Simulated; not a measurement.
Bi2TeO2 in space group P-3m1 (No. 164; Bi on 2d, Te on 1b, O on 2d), DFT-PBEsol with PAW potentials, all energies at zero smearing, with the estimated change up to a 700 eV cutoff added, with one set of potentials and settings (totals compare only within such a set). Cell of 5 atoms (2 Bi, 1 Te, 2 O): -32511.393 eV.

| element | reference phase | E (eV/atom) |
|---|---|---|
| Bi | R-3m, 2 atoms in the cell | -12244.4675 |
| Te | P3_121, 3 atoms in the cell | -6901.6024 |
| O | C2/m, 4 atoms in the cell, spin-polarised | -558.3609 |

Formation energy per atom, worked out: (-32511.393 − 2×(-12244.4675) − 1×(-6901.6024) − 2×(-558.3609))/5 = -0.827 eV/atom (-80 kJ per mol of atoms), at 0 K, without zero-point energy or fitted corrections.

The start of the workflow was typed in or built on a structure type; neither database checked (COD, Materials Project) lists it. Whether it is the stable phase at ambient conditions was not checked. Symmetry was held in the PBEsol relaxation; whether a distortion lowers the energy is not shown. The volume moved by 21 % from the start of the relaxation. The references are the lowest solids computed at this level, not always the standard phases (solids in place of the gases). Spin–orbit coupling is left out wherever it is not named.

Potentials: the earlier of the program's two PAW sets. The files were generated under PBE; for other functionals the program regenerates the frozen cores, and for LDA and PBEsol the local potential too.
